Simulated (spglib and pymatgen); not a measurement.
**WS$_{2}$ structure problem**

```
CELL_PARAMETERS angstrom
      1.59244     0.91939     6.48980
     -1.59244     0.91939     6.48980
      0.00000    -1.83879     6.48980
ATOMIC_POSITIONS crystal
  W  0.99933 0.99933 0.99933
  S  0.58589 0.58589 0.58589
  S  0.74608 0.74608 0.74608
```

Q: Give the reciprocal lattice vectors (with 2π) and the volume of the Brillouin zone.

A: rows in 1/Å:
```
 1.9728   1.1390   0.3227
-1.9728   1.1390   0.3227
 0.0000  -2.2780   0.3227
```

Zone volume 4.351 Å⁻³.

Q: Reduce the Γ-centred 8×8×8 Monkhorst–Pack mesh by symmetry and time reversal: how many points are left?

A: 65 of 512.

Q: Give a standard band path and its points in this reciprocal basis.

A: Several could match; the one computed here: the path of Hinuma et al. (seekpath, lattice type hR1): Γ–T, T–H_2, H_0–L, L–Γ, Γ–S_0, S_2–F, F–Γ.

```tsv
point	k1	k2	k3
Γ	0.0000	0.0000	0.0000
T	0.5000	0.5000	0.5000
H_2	0.8200	0.1800	0.5000
H_0	0.5000	-0.1800	0.1800
L	0.5000	0.0000	0.0000
S_0	0.3400	-0.3400	0.0000
S_2	0.6600	0.0000	0.3400
F	0.5000	0.0000	0.5000
```

Coordinates from mp-9813 of the Materials Project (computed, not measured). Worked out with spglib and pymatgen to 0.01 Å.
